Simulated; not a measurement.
## Does relaxation matter for the field gradients of MoS2 with phosphorus replacing S?

Start: a supercell of MoS2 (space group P6_3/mmc) built from a COD entry, with all atoms left at the host's positions.

Space group P3m1 (No. 156); a = 6.3380, c = 12.3240 Å, γ = 120.00°.

```csv
site,Wyckoff,site symmetry,x,y,z
Mo1,1a,3m.,0.0000,0.0000,0.2500
Mo2,3d,.m.,0.0000,0.5000,0.2500
Mo5,3d,.m.,0.1667,0.8333,0.7500
Mo8,1c,3m.,0.6667,0.3333,0.7500
P,1a,3m.,0.0000,0.0000,0.6230
S10,3d,.m.,0.0000,0.5000,0.6230
S13,3d,.m.,0.1667,0.8333,0.1230
S16,1c,3m.,0.6667,0.3333,0.1230
S17,1a,3m.,0.0000,0.0000,0.8770
S18,3d,.m.,0.0000,0.5000,0.8770
S21,3d,.m.,0.1667,0.8333,0.3770
S24,1c,3m.,0.6667,0.3333,0.3770
```

One atom of each set is listed.

Computed with an electronic-structure code: DFT, PBE, plane waves and PAW, scalar-relativistic, collinear spin, 420 eV cutoff, Γ-centred 4×4×2 k-points, Fermi–Dirac smearing 0.01 eV. Start moments as typed (μB): 1 on each P, none on the rest.

The largest force at the start is 0.23 eV/Å. Relaxing the ions at fixed cell moves them by 0.056 Å at most (atom 8, Mo) and 0.047 Å rms. End positions:

Mo1 (0.0000, 0.0000, 0.2532)
Mo2 (0.0002, 0.5001, 0.2540)
Mo5 (0.1667, 0.8333, 0.7464)
Mo8 (0.6667, 0.3333, 0.7455)
P (0.0000, 0.0000, 0.6188)
S10 (0.0007, 0.5003, 0.6203)
S13 (0.1670, 0.8330, 0.1268)
S16 (0.6667, 0.3333, 0.1272)
S17 (0.0000, 0.0000, 0.8726)
S18 (0.9969, 0.4984, 0.8729)
S21 (0.1658, 0.8342, 0.3805)
S24 (0.6667, 0.3333, 0.3803)

| site | moved (Å) | first shell before | first shell after | V_zz before (10²¹ V/m²) | η before |
| --- | --- | --- | --- | --- | --- |
| Mo1 | 0.040 | 6 S at 2.41 Å | 6 S at 2.40–2.41 Å | -7.58 | 0.00 |
| Mo5 | 0.044 | 5 S at 2.41 Å, 1 P at 2.41 Å | 5 S at 2.40–2.41 Å, 1 P at 2.41 Å | -7.20 | 0.09 |
| Mo8 | 0.056 | 6 S at 2.41 Å | 6 S at 2.40 Å | -6.40 | 0.00 |
| P | 0.052 | 3 Mo at 2.41 Å | 3 Mo at 2.41 Å | -2.13 | 0.00 |
| S10 | 0.034 | 3 Mo at 2.41 Å | 3 Mo at 2.40 Å | -4.52 | 0.21 |
| S13 | 0.047 | 3 Mo at 2.41 Å | 3 Mo at 2.41 Å | -5.12 | 0.01 |
| S16 | 0.052 | 3 Mo at 2.41 Å | 3 Mo at 2.41 Å | -5.16 | 0.00 |
| S17 | 0.054 | 3 Mo at 2.41 Å | 3 Mo at 2.40 Å | -4.92 | 0.00 |
| S18 | 0.054 | 3 Mo at 2.41 Å | 3 Mo at 2.40–2.41 Å | -4.53 | 0.09 |
| S21 | 0.044 | 3 Mo at 2.41 Å | 3 Mo at 2.40–2.41 Å | -4.46 | 0.00 |

(1) What are V_zz and η after the relaxation?

## Answers

(1) 

```
site  V_zz after  η after  change of V_zz
 Mo1       -7.79     0.00           -0.21
 Mo5       -7.07     0.04           +0.13
 Mo8       -6.77     0.00           -0.37
   P       -2.03     0.00           +0.10
 S10       -4.49     0.25           +0.03
 S13       -5.24     0.02           -0.12
 S16       -5.35     0.00           -0.19
 S17       -5.13     0.00           -0.21
 S18       -4.73     0.05           -0.20
 S21       -4.32     0.03           +0.14
```

The largest change of V_zz is on Mo8, from -6.40 to -6.77. In per cent, |V_zz| changes by -2 to +6 on Mo, -5 on P, -3 to +5 on S (all sites that start above 2). The table leaves out 2 of the 12 sites, with |V_zz| up to 7.17; their tensors move by 0.16 at most along any direction. The statements above cover all sites. The host's own positions weren't relaxed first, so part of the change far from the defect can be the host's relaxation.

The defect repeats with the cell of 24 atoms, so it feels its images: sites between two images don't show the values beside a lone defect, and zeros or small values of η there can come from the images' arrangement. Mo and S carry a gradient in the pure host already, so the values there aren't the defect's effect alone. The defect cell has no gap above 0.1 eV on its mesh, so the values can hang on the smearing and the k-mesh. Without spin–orbit coupling (the program notes it for Mo) the gradients can shift by some per cent, and by up to a factor of two, as the program warns. The start moments die out, and the run ends without spin.
Before: The neighbours have not yet relaxed around the defect (largest force 0.23 eV/Å), so a real crystal will differ.
After: The relaxation keeps the site symmetry 3m of the start, so the impurity can move only along its axis; a distortion that would localise the partly filled state isn't explored.

Cost: of two timed runs behind this (inputs of 24 atoms), the shorter needed 39 s of wall time and the longer 98 s, on 4 threads of Arm Neoverse V2. Launch command: `dft run input.yaml --threads 4 --pin off --max-ram 8192MiB --backend cpu --events-out ev --progress --plain --runs-dir out`. The machines were shared with other jobs. The program was a development build.
